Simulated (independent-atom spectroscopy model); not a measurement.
**BiSbPt: electron backscattering and penetration**

Material: BiSbPt, density 11.946 g/cm³ (from a DFT-relaxed cell). Monte Carlo simulation with 6000 electron tracks, free-atom Dirac elastic cross sections and the Joy-Luo stopping power; no straggling, secondaries or channelling.

Beam tilt 0° from the normal.

```
beam (keV)  backscatter coefficient  mean exit energy / beam energy  depth holding 99 % of tracks (nm)  median deposition depth (nm)  radius holding 90 % of exits (nm)
        15                     0.46                            0.77                                540                           150                                270
        25                     0.48                            0.78                               1200                           340                                590
        30                     0.48                            0.78                               1600                           450                                790
```

Run: 2.3 s of CPU time on 1 thread of Intel(R) Xeon(R) Processor @ 2.60GHz (shared host), peak memory 0.87 GiB.
